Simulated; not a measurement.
Input:

NaNbO$_{3}$ (cubic perovskite, Pm-3m), a = b = c = 3.976 Å, α = β = γ = 90.00°.

This is the PBE-relaxed structure.

**Question.** All from PBE (plane waves, PAW), unless another level is named. Estimate the bulk modulus (Birch–Murnaghan fit).

**Answer.** 181 GPa.

**Question.** And the elastic constants (relaxed ions, GPa)?

**Answer.** C11 = 403, C12 = 71.2, C44 = 74.6.

**Question.** Predict the highest zone-centre frequency (without LO–TO term).

**Answer.** 63.2 meV.

This is a known high-temperature phase of the composition, computed here at zero pressure and temperature. The PBE relaxation kept the symmetry of its start. At this level the phase is dynamically unstable (imaginary phonons). The run is not spin-polarised.

Potentials: the later of the program's two PAW sets.
